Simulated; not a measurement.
### Question
Each is relaxed and computed with DFT-PBE with PAW potentials. Which alone has a direct gap?
A. AlN, rock salt
B. LaN, Pnma (La on 4c, N on 4c)
C. GaN, wurtzite
D. BeS, wurtzite

### Answer
C, GaN, wurtzite. GaN: gap 1.71 eV (direct); BeS: gap 3.71 eV (indirect); AlN: gap 4.44 eV (indirect); LaN: gap 0.24 eV (indirect). Typed or built starts, not in the databases checked: BeS, wurtzite; LaN, Pnma (La on 4c, N on 4c). Not the usual ambient phase: AlN, rock salt. All cells were relaxed under the symmetry of their starts (and spin orders); stability against distortions was not tested throughout. Scalar-relativistic: spin–orbit coupling is off unless named, which matters more the heavier the elements.

Potentials: the earlier of the program's two PAW sets.
